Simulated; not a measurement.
Question: Name crystals whose computed values (DFT-r²SCAN with PAW potentials) fall in these windows: HSE06 gap (eV) 5.0 to 6.3; gap (eV) 3.9 to 5.2; electron conductivity mass (mₑ) 1.7 to 2.1.

Answer: 

```json
[
 {"crystal": "ZrO2, Pca2_1 (Zr on 4a, O on 4a, O on 4a)", "HSE06 gap (eV)": "5.50", "gap (eV)": "4.40", "electron conductivity mass (mₑ)": "2.0"},
 {"crystal": "ZrO2, Pnma (Zr on 4c, O on 4c, O on 4c)", "HSE06 gap (eV)": "5.80", "gap (eV)": "4.68", "electron conductivity mass (mₑ)": "1.7"}
]
```
Others may fit too.

Not the usual ambient phase: ZrO2, Pnma (Zr on 4c, O on 4c, O on 4c). All cells were relaxed under the symmetry of their starts (and spin orders); stability against distortions was not tested throughout. Rows with no word on spin ran without spin polarisation. Scalar-relativistic: spin–orbit coupling is off unless named, which matters more the heavier the elements.

Potentials: the later of the program's two PAW sets.
